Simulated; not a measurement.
Input:

Input:
```yaml
crystal:
  lattice:
    - [4.367394819, 0.0, 0.0]
    - [0.0, 5.3332076317, 0.0]
    - [0.0, 0.0, 3.3443905514]
  atoms:
    - { symbol: Fe, position: [0.0, 0.0, 0.0] }
    - { symbol: Fe, position: [0.5, 0.5, 0.5] }
    - { symbol: S, position: [0.2071501181, 0.3744267141, 0.0] }
    - { symbol: S, position: [0.7071501181, 0.1255732859, 0.5] }
    - { symbol: S, position: [0.2928498819, 0.8744267141, 0.5] }
    - { symbol: S, position: [0.7928498819, 0.6255732859, 0.0] }
kpoints:
  mp_grid: { grid: [6, 5, 8] }
hamiltonian:
  xc: pbesol
  pseudopotentials: { kind: paw }
scf:
  occupations: { method: fixed }
elastic: { mode: relaxed_ion, stencil: two_point, amplitude: 0.005, f_tol: 0.0005 }
```

Output (shortened):

```
Pseudopotential: Fe, paw, valence charge 16
Pseudopotential: S, paw, valence charge 6
Functional definition: PBEsol
Crystal: 6 atoms, lattice volume = 77.898 Å³
Basis set: ecut = 420 eV, 1525 PW (Γ), exchange–correlation on 60×72×48 points (8 copies of the dense FFT grid, shifted against one another)
Bands: 34, of which v1, the nominal top of the filled ones, is band 28 counted from 1 (27 counted from 0)
Symmetry: 8 space group operations
Space group: Pnnm (ITA 58), of the structure as read, at distance tolerance 4.3e-5 Å
k-points: 60 of 240
SCF 1 converged in 15 iterations: F = -12441.572513 eV  dr2 = 1.85e-14
relax step   1: F+E_penalty+E_count = -12441.57251286 eV  Δ(F+E_penalty+E_count) = +0.000e0 eV  max|allowed force component| = 1.165e-3 eV/Å  Δτ_max = 0.0000 Å  (15 SCF iters, accepted)
Crystal: 6 atoms, lattice volume = 77.898 Å³
SCF 2 converged in 9 iterations: F = -12441.572513 eV  dr2 = 9.72e-14
relax step   2: F+E_penalty+E_count = -12441.57251303 eV  Δ(F+E_penalty+E_count) = -1.706e-7 eV  max|allowed force component| = 6.274e-4 eV/Å  Δτ_max = 0.0000 Å  (9 SCF iters, accepted)
Crystal: 6 atoms, lattice volume = 77.898 Å³
SCF 3 converged in 8 iterations: F = -12441.572513 eV  dr2 = 8.60e-15
relax step   3: F+E_penalty+E_count = -12441.57251309 eV  Δ(F+E_penalty+E_count) = -5.823e-8 eV  max|allowed force component| = 5.458e-5 eV/Å  Δτ_max = 0.0000 Å  (8 SCF iters, accepted)
Crystal: 6 atoms, lattice volume = 77.898 Å³
SCF 4 converged in 10 iterations: F = -12441.572513 eV  dr2 = 6.24e-16
Crystal: 6 atoms, lattice volume = 77.509 Å³
SCF 5 converged in 13 iterations: F = -12441.570580 eV  dr2 = 8.73e-15
relax step   1: F+E_penalty+E_count = -12441.57057995 eV  Δ(F+E_penalty+E_count) = +0.000e0 eV  max|allowed force component| = 6.110e-3 eV/Å  Δτ_max = 0.0000 Å  (13 SCF iters, accepted)
Crystal: 6 atoms, lattice volume = 77.509 Å³
SCF 6 converged in 8 iterations: F = -12441.570586 eV  dr2 = 4.74e-14
relax step   2: F+E_penalty+E_count = -12441.57058617 eV  Δ(F+E_penalty+E_count) = -6.221e-6 eV  max|allowed force component| = 4.686e-4 eV/Å  Δτ_max = 0.0004 Å  (8 SCF iters, accepted)
Crystal: 6 atoms, lattice volume = 77.509 Å³
SCF 7 converged in 10 iterations: F = -12441.570586 eV  dr2 = 1.40e-16
Crystal: 6 atoms, lattice volume = 78.288 Å³
Basis set: ecut = 420 eV, 1541 PW (Γ), exchange–correlation on 60×72×48 points (8 copies of the dense FFT grid, shifted against one another)
SCF 8 converged in 14 iterations: F = -12441.570579 eV  dr2 = 9.92e-15
relax step   1: F+E_penalty+E_count = -12441.57057917 eV  Δ(F+E_penalty+E_count) = +0.000e0 eV  max|allowed force component| = 5.221e-3 eV/Å  Δτ_max = 0.0000 Å  (14 SCF iters, accepted)
Crystal: 6 atoms, lattice volume = 78.288 Å³
SCF 9 converged in 8 iterations: F = -12441.570585 eV  dr2 = 6.27e-14
relax step   2: F+E_penalty+E_count = -12441.57058502 eV  Δ(F+E_penalty+E_count) = -5.844e-6 eV  max|allowed force component| = 2.681e-4 eV/Å  Δτ_max = 0.0004 Å  (8 SCF iters, accepted)
Crystal: 6 atoms, lattice volume = 78.288 Å³
SCF 10 converged in 10 iterations: F = -12441.570585 eV  dr2 = 1.66e-16
Crystal: 6 atoms, lattice volume = 77.509 Å³
SCF 11 converged in 13 iterations: F = -12441.569707 eV  dr2 = 3.66e-14
relax step   1: F+E_penalty+E_count = -12441.56970707 eV  Δ(F+E_penalty+E_count) = +0.000e0 eV  max|allowed force component| = 1.714e-2 eV/Å  Δτ_max = 0.0000 Å  (13 SCF iters, accepted)
[...]
Crystal: 6 atoms, lattice volume = 77.898 Å³
SCF 43 converged in 13 iterations: F = -12441.571510 eV  dr2 = 2.87e-14
relax step   2: F+E_penalty+E_count = -12441.57150978 eV  Δ(F+E_penalty+E_count) = -2.426e-5 eV  max|allowed force component| = 4.584e-3 eV/Å  Δτ_max = 0.0010 Å  (13 SCF iters, accepted)
Crystal: 6 atoms, lattice volume = 77.898 Å³
SCF 44 converged in 11 iterations: F = -12441.571512 eV  dr2 = 3.59e-14
relax step   3: F+E_penalty+E_count = -12441.57151202 eV  Δ(F+E_penalty+E_count) = -2.237e-6 eV  max|allowed force component| = 5.978e-4 eV/Å  Δτ_max = 0.0002 Å  (11 SCF iters, accepted)
Crystal: 6 atoms, lattice volume = 77.898 Å³
SCF 45 converged in 9 iterations: F = -12441.571512 eV  dr2 = 7.40e-14
relax step   4: F+E_penalty+E_count = -12441.57151205 eV  Δ(F+E_penalty+E_count) = -2.919e-8 eV  max|allowed force component| = 2.199e-5 eV/Å  Δτ_max = 0.0000 Å  (9 SCF iters, accepted)
Crystal: 6 atoms, lattice volume = 77.898 Å³
SCF 46 converged in 10 iterations: F = -12441.571512 eV  dr2 = 3.19e-16
Crystal: 6 atoms, lattice volume = 77.898 Å³
SCF 47 converged in 15 iterations: F = -12441.571486 eV  dr2 = 2.31e-14
relax step   1: F+E_penalty+E_count = -12441.57148552 eV  Δ(F+E_penalty+E_count) = +0.000e0 eV  max|allowed force component| = 1.656e-2 eV/Å  Δτ_max = 0.0000 Å  (15 SCF iters, accepted)
Crystal: 6 atoms, lattice volume = 77.898 Å³
SCF 48 converged in 13 iterations: F = -12441.571512 eV  dr2 = 5.02e-15
relax step   2: F+E_penalty+E_count = -12441.57151202 eV  Δ(F+E_penalty+E_count) = -2.649e-5 eV  max|allowed force component| = 5.919e-4 eV/Å  Δτ_max = 0.0008 Å  (13 SCF iters, accepted)
Crystal: 6 atoms, lattice volume = 77.898 Å³
SCF 49 converged in 10 iterations: F = -12441.571512 eV  dr2 = 6.80e-14
relax step   3: F+E_penalty+E_count = -12441.57151205 eV  Δ(F+E_penalty+E_count) = -3.154e-8 eV  max|allowed force component| = 2.235e-5 eV/Å  Δτ_max = 0.0000 Å  (10 SCF iters, accepted)
Crystal: 6 atoms, lattice volume = 77.898 Å³
SCF 50 converged in 10 iterations: F = -12441.571512 eV  dr2 = 2.05e-15
SCF converged after 10 iterations
Stability not checked: this state was not tested for a lower state beside it, because too few of the mixer's solves of this state at the end of the SCF gave a …
Free energy (F): -12441.572513 eV
Harris-Foulkes:  -12441.572513 eV  (|F-HF|=3.64e-12)
Internal energy: -12441.572513 eV  (E = F + TS)
E sigma→0 (E₀):  -12441.572513 eV
Fermi energy:    13.185064 eV
--- Per-component energies (eV) ---
  E_band       = -455.588431
  E_kinetic    = 1152.596711
  E_local      = -6069.266368  (includes V_loc(G=0)·N_el)
  E_nonlocal   = 541.985765
  E_hartree    = 2594.847064
  E_xc         = -627.671643
  E_vxc        = -664.569755  (∫ρ·V_xc dr)
  E_paw        = -5001.065506  (= ΣΔE_a)
  E_vpaw       = -606.030562  (= ΣTr[D̂ρ^β])
  E_aug_tail   = 0.001653  (compensation charges beyond the density's cutoff)
  E_ewald      = -5033.606389
  E_core_change = 0.606201  (= ΣΔE_core)
  E_smearing   =  0.000000  (= −TS)
  E_closure    = 0.000000  (closes the sum)
  Σ components = -12441.572513   (vs F -12441.572513, Δ=0.00e0)
--- Forces (eV/Å), atoms counted from 1 ---
  atom   1  Fe     0.00000000     0.00000000     0.00000000
  atom   2  Fe     0.00000000     0.00000000     0.00000000
  atom   3  S     -0.00004753     0.00005457     0.00000000
  atom   4  S     -0.00004753    -0.00005457     0.00000000
  atom   5  S      0.00004753     0.00005457     0.00000000
  atom   6  S      0.00004753    -0.00005457     0.00000000
  max |Σ_I F_I| component: 0.00e0 eV/Å
--- Stress (GPa, compression-positive) ---
       -0.004053       0.000000       0.000000
        0.000000      -0.006290       0.000000
        0.000000       0.000000       0.000953
  P = ⅓ Tr σ = -0.0031 GPa (-0.031 kbar)
--- Band table (eV; the first three rows and the last of 60) ---
  k-point 0: bands = ["-73.1324", "-73.1321", "-39.4717", "-39.4701", "-39.3306", "-39.3306", "-39.3093", "-39.3080", "-3.8625", "-1.2495", "0.5359", "1.3911", "5.2343", "6.8210", "7.4560", "8.1592", "8.9342", "8.9818", "9.2107", "9.3854", "9.7822", …
  k-point 1: bands = ["-73.1323", "-73.1321", "-39.4715", "-39.4700", "-39.3304", "-39.3304", "-39.3113", "-39.3101", "-3.7144", "-1.2302", "0.6072", "1.4013", "5.4028", "6.8443", "7.5190", "7.8493", "8.3280", "8.8898", "9.1226", "9.7432", "9.8149", …
  k-point 2: bands = ["-73.1321", "-73.1319", "-39.4710", "-39.4699", "-39.3298", "-39.3298", "-39.3161", "-39.3152", "-3.2917", "-1.2444", "0.7986", "1.4137", "5.8256", "6.6220", "7.4513", "7.5225", "7.8287", "8.6250", "8.8003", "9.5372", "9.5542", …
  k-point 59: bands = ["-73.1317", "-73.1317", "-39.4701", "-39.4701", "-39.3291", "-39.3291", "-39.3226", "-39.3226", "-1.3954", "-1.3954", "0.4248", "0.4248", "5.6714", "5.6714", "5.9347", "5.9347", "9.1903", "9.1903", "9.5674", "9.5674", "10.2481", …
--- Elastic constants: 6 strain directions × 2 members + reference (group order 8) ---
  dense FFT box of the reference and of every strained cell: 30×36×24
  strains applied: 11, 22, 33, 23, 13, 12; error gains …
  reference relaxed by the batch: 3 steps …
  largest displacement 7.8e-5 Å; the constants are those of the deck's cell at these positions:
  atoms:
    - { symbol: Fe, position: [0.0, 0.0, 0.0] }
    - { symbol: Fe, position: [0.49999999999999994, 0.49999999999999994, 0.49999999999999994] }
    - { symbol: S, position: [0.20713564256403844, 0.3744180104176858, 0.0] }
    - { symbol: S, position: [0.7071356425640382, 0.12558198958231412, 0.49999999999999994] }
    - { symbol: S, position: [0.2928643574359615, 0.8744180104176856, 0.49999999999999994] }
    - { symbol: S, position: [0.7928643574359616, 0.6255819895823141, 0.0] }
  C = ∂σ_k/∂η_j (tension-positive GPa; Voigt order 11 22 33 23 13 12):
       317.090     46.772    126.901      0.000      0.000      0.000
        46.752    451.133     52.929      0.000      0.000      0.000
       126.918     52.968    341.755      0.000      0.000      0.000
         0.000      0.000      0.000    103.416      0.000      0.000
         0.000      0.000      0.000      0.000    163.126      0.000
         0.000      0.000      0.000      0.000      0.000    163.447
  reference stress σ⁰ (GPa):      0.004      0.006     -0.001      0.000      0.000      0.000
  moduli (Voigt/Reuss/Hill, GPa): K = 173.69/173.04/173.37   G = 144.89/135.14/140.01   E = 330.95   ν = 0.182
  mechanically stable: yes (min eigenvalue of sym C = 103.42 GPa)
  strain η (Voigt 11):  stress-route row diagonal C_11 = 317.09 GPa, energy-path curvature d²(F+E_count+ΔE)/dδ²/Ω₀ = 317.26 GPa
         δ    σ_11 (GPa)             F (eV)   n_scf  n_hpsi   n_pw
    -5.000e-3      -1.6013      -12441.5705862      10   36348   1534   relax 2 steps, max|allowed force component| 4.69e-4 eV/Å
     5.000e-3       1.5696      -12441.5705850      10   36274   1550   relax 2 steps, max|allowed force component| 2.68e-4 eV/Å
  strain η (Voigt 22):  stress-route row diagonal C_22 = 451.13 GPa, energy-path curvature d²(F+E_count+ΔE)/dδ²/Ω₀ = 451.28 GPa
         δ    σ_22 (GPa)             F (eV)   n_scf  n_hpsi   n_pw
    -5.000e-3      -2.2921      -12441.5697516      10   36302   1532   relax 3 steps, max|allowed force component| 3.69e-4 eV/Å
     5.000e-3       2.2192      -12441.5697799      10   36047   1546   relax 3 steps, max|allowed force component| 3.21e-6 eV/Å
  strain η (Voigt 33):  stress-route row diagonal C_33 = 341.75 GPa, energy-path curvature d²(F+E_count+ΔE)/dδ²/Ω₀ = 341.76 GPa
         δ    σ_33 (GPa)             F (eV)   n_scf  n_hpsi   n_pw
    -5.000e-3      -1.7302      -12441.5704317      10   35335   1536   relax 3 steps, max|allowed force component| 3.36e-4 eV/Å
     5.000e-3       1.6874      -12441.5704436      10   36041   1548   relax 3 steps, max|allowed force component| 6.93e-6 eV/Å
  strain η (Voigt 23):  stress-route row diagonal C_44 = 103.42 GPa, energy-path curvature d²(F+E_count+ΔE)/dδ²/Ω₀ = 103.41 GPa
         δ    σ_23 (GPa)             F (eV)   n_scf  n_hpsi   n_pw
    -5.000e-3      -0.5171      -12441.5718844      10   49401   1540   relax 3 steps, max|allowed force component| 8.34e-6 eV/Å
     5.000e-3       0.5171      -12441.5718844      10   50548   1540   relax 2 steps, max|allowed force component| 2.33e-4 eV/Å
  strain η (Voigt 13):  stress-route row diagonal C_55 = 163.13 GPa, energy-path curvature d²(F+E_count+ΔE)/dδ²/Ω₀ = 163.12 GPa
         δ    σ_13 (GPa)             F (eV)   n_scf  n_hpsi   n_pw
    -5.000e-3      -0.8156      -12441.5715239      10   47215   1542   relax 3 steps, max|allowed force component| 4.26e-6 eV/Å
     5.000e-3       0.8156      -12441.5715239      10   47189   1542   relax 3 steps, max|allowed force component| 2.41e-6 eV/Å
  strain η (Voigt 12):  stress-route row diagonal C_66 = 163.45 GPa, energy-path curvature d²(F+E_count+ΔE)/dδ²/Ω₀ = 163.55 GPa
         δ    σ_12 (GPa)             F (eV)   n_scf  n_hpsi   n_pw
    -5.000e-3      -0.8172      -12441.5715120      10   48439   1542   relax 4 steps, max|allowed force component| 2.20e-5 eV/Å
     5.000e-3       0.8172      -12441.5715120      10   48403   1542   relax 3 steps, max|allowed force component| 2.24e-5 eV/Å
```

Cost: around 9 core-minutes (rough) on shared cores.

The cell was relaxed with PBEsol under the symmetry of its start. The run is not spin-polarised.

Potentials: the later of the program's two PAW sets.

The program is a plane-wave DFT code.
